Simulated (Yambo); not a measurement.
Yambo run on MgS (zinc blende, space group F-43m, No. 216). The wavefunctions are PBE (Quantum ESPRESSO, PseudoDojo norm-conserving, 84 Ry, no spin-orbit coupling) ones on a 4×4×4 mesh (8 occupied bands); a = 4.007 Å, b = 4.007 Å, c = 4.007 Å, α = 60.00°, β = 60.00°, γ = 60.00°.

Yambo input:

```
rim_cut
gw0
dyson
el_el_corr
HF_and_locXC
ppa
em1d
RandQpts= 1000000
RandGvec= 1 Ry
EXXRLvcs= 84 Ry
VXCRLvcs= 336 Ry
Chimod= "HARTREE"
% BndsRnXp
 5 | 63 |
%
NGsBlkXp= 10 Ry
% LongDrXp
 1.0 | 1.0 | 1.0 |
%
PPAPntXp= 27.2114 eV
% GbndRnge
 1 | 63 |
%
GTermKind= "BG"
DysSolver= "n"
ExtendOut
% QPkrange
 1 | 1 | 8 | 9 |
%
```

k points by index: 1 = Γ.

The o-*.qp file then holds:

```
#    K-point    Band    Eo [eV]    E [eV]    E-Eo [eV]    Vxc [eV]    Vnlxc [eV]    Sc|Eo [eV]    Sc|E [eV]    dSc/dw|Eo [eV]    Re(Z)    Im(Z)
#
    1    8    0.000000    -1.232853    -1.232853    -12.96906    -16.25982    1.719685    2.057904    -7.464309    0.784736    -0.001586
    1    9    3.440550    3.915648    0.475098    -8.909942    -4.992189    -3.340380    -3.442655    -5.856199    0.822900    -0.001397
```
(The two width columns are left out.) Convergence of these settings isn't established.

Geometry of the Materials Project entry, not relaxed at this level.

This is not the ordinary phase of the substance; no match was found in the copy of COD used, and its stability was not checked.
